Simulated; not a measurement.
This run works on a proposed trial structure, not on a known crystal.

Input and command of a plane-wave DFT calculation:

```yaml
crystal:
  lattice:
    - [5.0099694896, 0.0, 0.0]
    - [0.9430567614, 5.0040489347, 0.0]
    - [0.5904797719, 0.7637585027, 8.9886756998]
  atoms:
    - { symbol: Al, position: [0.1087867248, 0.8635435695, 0.3928977669] }
    - { symbol: Al, position: [0.1723902902, 0.9096775295, 0.0972210849] }
    - { symbol: Al, position: [0.8276097098, 0.0903224705, 0.9027789151] }
    - { symbol: Al, position: [0.8912132752, 0.1364564305, 0.6071022331] }
    - { symbol: Al, position: [0.0112486944, 0.6057654181, 0.7232044522] }
    - { symbol: Al, position: [0.3706848419, 0.9548838068, 0.7882315047] }
    - { symbol: Al, position: [0.9887513056, 0.3942345819, 0.2767955478] }
    - { symbol: Al, position: [0.6293151581, 0.0451161932, 0.2117684953] }
    - { symbol: Al, position: [0.6314639106, 0.7255982356, 0.4989046476] }
    - { symbol: Al, position: [0.3685360894, 0.2744017644, 0.5010953524] }
    - { symbol: Al, position: [0.273699035, 0.3857532969, 0.9993801574] }
    - { symbol: Al, position: [0.726300965, 0.6142467031, 0.0006198426] }
    - { symbol: Ir, position: [0.4710814202, 0.5559477794, 0.2561304297], spin: 1.0 }
    - { symbol: Ir, position: [0.5289185798, 0.4440522206, 0.7438695703], spin: 1.0 }
basis:
  ecutwfc: 420
kpoints:
  mp_grid: { grid: [4, 4, 2] }
hamiltonian:
  xc: pbe
scf:
  occupations: { method: gaussian, width: 0.1 }
  lower_state_search: "off"
output:
  forces: true
  stress: true
  eigenvalues: true
  populations: true
magnetization:
  spin_polarized: true
```

```bash
dft run input.yaml --threads 1 --pin off --max-ram 2560MiB --backend cpu --events-out ev --progress --plain --runs-dir out
```

Processor: Intel(R) Xeon(R) Processor @ 2.50GHz (Skylake/Cascade Lake), 1 thread, on a host shared with other jobs.

Question: How long does it run, and how much memory does it take?

Answer: About 95 s, peak memory 0.72 GiB. It solves 50 bands at 20 k points (after reduction by symmetry) with about 4403 plane waves, in 15 SCF iterations.
